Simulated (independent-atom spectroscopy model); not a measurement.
Simulated characterisation of Hf

Density 13.31 g/cm³ (nominal value); formula mass 178 g/mol; mass fractions Hf 100.0 %.

**Electron mean free paths.** Calculated: TPP-2M for λ, Dirac partial waves of free atoms for elastic scattering, and the effective attenuation length L = λ(1 − 0.738 ω), ω being the single-scattering albedo. The TPP-2M gap parameter is set to 0, which shortens the paths if the solid is an insulator. Both formulas are extrapolated above 2 keV.

TPP-2M valence count per formula unit: 4; free-electron plasmon energy 15.7 eV.

```
energy (eV)  inelastic λ (nm)  elastic (nm)  transport (nm)  albedo  attenuation length (nm)
        200             0.744         0.307            2.39   0.238                    0.613
        331             0.982         0.420            2.15   0.314                    0.755
       1200              2.39         0.829            3.92   0.379                     1.72
       2000              3.53          1.08            6.61   0.348                     2.62
       3000              4.87          1.34            10.7   0.312                     3.75
       5000              7.36          1.77            20.9   0.260                     5.94
       6830              9.51          2.11            32.3   0.227                     7.92
       8000              10.8          2.31            40.3   0.212                     9.15
```

**Photon attenuation.** Computed as the mass-weighted sum of elemental attenuation coefficients from the Elam tables.

```csv
hν (keV),μ/ρ (cm²/g),half-value layer (mm),photo (%),coherent (%),incoherent (%)
2.35,2812,0.000185,99.7,0.3,0.0
5,511.4,0.00102,98.6,1.4,0.0
8.11,151.7,0.00343,96.6,3.4,0.0
10,230.1,0.00226,98.1,1.9,0.0
17.48,86.46,0.00602,97.2,2.7,0.1
26.7,28.46,0.0183,94.9,4.8,0.3
30,20.98,0.0248,94.1,5.5,0.4
122.1,2.489,0.209,91.0,4.9,4.1
150,1.477,0.353,87.6,5.7,6.6
300,0.3054,1.70,65.2,7.8,27.0
```

**X-ray optical constants.** Computed refractive index n = 1 − δ + iβ (Henke tables, independent atoms, no near-edge structure). The attenuation length counts photoabsorption alone, and no critical angle is given where β exceeds 0.3 δ.

| hν (eV) | δ | β | attenuation length (μm) | critical angle (°) |
| --- | --- | --- | --- | --- |
| 91.84 | 3.888e-02 | 3.452e-02 | 0.0311 | – |
| 351 | 6.444e-03 | 5.475e-03 | 0.0513 | – |
| 357 | 6.301e-03 | 5.298e-03 | 0.0522 | – |
| 524.9 | 3.708e-03 | 2.489e-03 | 0.0755 | – |
| 676.8 | 2.632e-03 | 1.403e-03 | 0.104 | – |
| 975 | 1.397e-03 | 5.078e-04 | 0.199 | – |
| 2984.3 | 2.257e-04 | 8.056e-05 | 0.410 | – |
| 4510.8 | 1.035e-04 | 1.928e-05 | 1.13 | 0.825 |
| 9251.7 | 2.254e-05 | 1.516e-06 | 7.03 | 0.385 |
| 9750 | 1.998e-05 | 3.396e-06 | 2.98 | 0.362 |

The total electron density is 3.23 per Å³.

**Photon attenuation.** Mixture-rule values, computed from tabulated elemental coefficients (Elam et al. 2002): photoabsorption, coherent and incoherent scattering.

```
hν (keV)  μ/ρ (cm²/g)  half-value layer (mm)  photo (%)  coherent (%)  incoherent (%)
    9.08        113.9                0.00457       95.8           4.1             0.0
      10        230.1                0.00226       98.1           1.9             0.0
   17.48        86.46                0.00602       97.2           2.7             0.1
      30        20.98                 0.0248       94.1           5.5             0.4
   59.54        3.488                  0.149       85.4          11.7             2.9
    60.3        3.377                  0.154       85.1          11.8             3.0
      80        7.351                 0.0708       95.2           3.4             1.4
     150        1.477                  0.353       87.6           5.7             6.6
   661.7      0.09500                   5.48       29.8           5.6            64.7
     707      0.08872                   5.87       27.5           5.2            67.3
```

**Photoelectron survey.** Simulated survey. Each area is atoms × Dirac-Hartree-Slater cross section × dipole angular factor (unpolarised light) × TPP-2M mean free path, with flat transmission and tabulated elemental binding energies, so there are no chemical shifts. The TPP-2M gap parameter is set to 0, which shortens the paths if the solid is an insulator. Listed are full shells bound by more than 14 eV, with kinetic energy above 150 eV and area above 1 % of the strongest (a doublet is listed only if both partners pass the cuts on binding and kinetic energy, and then whole if its stronger partner passes 1 %); Auger lines and the 2s levels of N, O and F are left out, and shallow levels are bands in real solids.

Conditions: photon energy 1486.7 eV, 60° between source and analyser.

| binding energy (eV) | assignment | relative intensity |
| --- | --- | --- |
| 14.2 | Hf 4f7/2 | 51.6 |
| 15.9 | Hf 4f5/2 | 40.7 |
| 29.9 | Hf 5p3/2 | 8.9 |
| 38.0 | Hf 5p1/2 | 4.1 |
| 64.2 | Hf 5s | 4.4 |
| 211.5 | Hf 4d5/2 | 100.0 |
| 220.0 | Hf 4d3/2 | 68.6 |
| 380.7 | Hf 4p3/2 | 50.9 |
| 438.2 | Hf 4p1/2 | 20.6 |
| 538.0 | Hf 4s | 16.9 |
